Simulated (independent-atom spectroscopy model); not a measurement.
Simulated microprobe data: single-scattering Monte Carlo (8000 tracks, Dirac elastic cross sections, Joy-Luo stopping), k-ratios against notional pure-element standards, absorption on the way out, no fluorescence or Coster-Kronig feeding. H to Be give no line.

Task: At 15 keV and take-off angle 40° a compound of density 6.28 g/cm³ gives the k-ratios Cr Kα 0.222, Te Lα 0.754. It holds only these elements. What is its simplest formula?

Result: The composition follows by iterating the matrix correction: Cr₂Te₃, with mass fractions Cr 21.4 %, Te 78.6 %. The matrix corrections, mass fraction over k-ratio, are Cr 0.96, Te 1.04; the escaping fractions of the generated X-rays are Cr 0.88, Te 0.92.

Run: 0.63 s of CPU time on 1 thread of Intel(R) Xeon(R) Processor @ 2.60GHz (shared host), peak memory 0.87 GiB. The time includes the standards where they had not yet been cached.
